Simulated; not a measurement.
## From formation energies to a reaction energy: InGa3P4

Method: DFT PBE, scalar-relativistic, plane waves, PAW. All cells share a 420 eV cutoff and Γ-centred k meshes spaced at most about 0.3 Å⁻¹ (about 0.25 or finer for metals, 2π included). No spin polarisation.

Formation energies are uncorrected and refer to the elements' standard structures at the same level. The references include black phosphorus.

Temperature and zero-point effects are left out. The reference form of P is held partly by dispersion forces, which this level lacks.

A trial structure of InGa3P4 (reached from: In and Ga ordered on rock salt sites; relaxed: space group I4/mmm (No. 139), a = 5.275 Å, c = 10.505 Å) has a formation energy of 0.009 eV/atom. At its composition the lowest mixture among the elements and 7 reference phases computed alike (others may be missing) consists of these:

| phase | source | ΔE_f (eV/atom) |
| --- | --- | --- |
| GaP (F-43m) | Materials Project | -0.432 |
| InP (F-43m) | Materials Project | -0.245 |

Question: Write the balanced decomposition and find its energy per atom, per formula unit and per mole of formula units.

Answer: Balancing In, Ga and P gives InGa3P4 → 3 GaP + InP. The left side holds 8 atoms, and the products take 6/8 (GaP) and 2/8 (InP) of them. The mixture therefore lies at 6/8 × (-0.432) + 2/8 × (-0.245) = -0.385 eV/atom. The reaction energy is -0.385 − (0.009) = -0.394 eV/atom. Times 8 atoms that is -3.152 eV per InGa3P4, and times 96.485 it is -304 kJ per mole of InGa3P4. Decomposition is downhill, so the trial structure is unstable against this mixture.
